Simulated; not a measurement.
Starting cell, Cu3Au (Cu3Au type):

```
CELL_PARAMETERS angstrom
      3.73477     0.00000     0.00000
      0.00000     3.73477     0.00000
      0.00000     0.00000     3.73477
ATOMIC_POSITIONS crystal
  Cu 0.00000 0.50000 0.50000
  Cu 0.50000 0.50000 0.00000
  Cu 0.50000 0.00000 0.50000
  Au 0.00000 0.00000 0.00000
```

Scan: atom 1 (Cu, nearest neighbour Cu at 2.641 Å; its periodic images, 3.7 Å or more away, move with it) is displaced along Cartesian [110], direction (0.707, 0.707, 0.000) in Cartesian axes, by s. The other atoms stay.

These are r2SCAN (plane waves to 500 eV, PAW, scalar-relativistic) values and carry that method's errors. k mesh 10×10×10 (Γ-centred), Fermi-Dirac smearing 0.05 eV. Energies are smeared free energies. With partly filled bands, energies and forces of such displacements shift with the k mesh and the smearing. On this mesh the relaxed cell isn't quite at rest: it carries a pressure of -0.2 GPa (compression positive) at the zero of the scan. Cu3Au is run without spin polarisation. Cu3Au was relaxed with its symmetry unable to fall. Spin-orbit coupling is left out, though Au is heavy. The zero of ΔE is the undisplaced structure. The last digit holds for this mesh only.

| s (Å) | ΔE (meV/cell) |
|---|---|
| -0.260 | 191.5 |
| -0.208 | 120.7 |
| -0.156 | 67.1 |
| -0.104 | withheld |
| -0.052 | 7.4 |
| 0.000 | 0.0 |
| 0.052 | 7.4 |
| 0.104 | withheld |
| 0.156 | 67.1 |
| 0.208 | 120.7 |
| 0.260 | 191.5 |

### Question
Fit an even polynomial form (powers 2, 4) to the given rows and predict ΔE at s = 0.104.

### Answer
Least squares on the 9 given rows: ΔE = (2714)·s² + (1751)·s⁴, in meV/cell with s in Å; root-mean-square residual 0.03 meV/cell. At 0.104 the fit gives 29.6 meV/cell; the calculation gives 29.6 meV/cell, the same to the digits shown. The quadratic term alone would give 29.4 meV/cell.

(A displaced cell: forces are minus the slopes of the energy, force constants its curvatures, and phonons follow from these.)
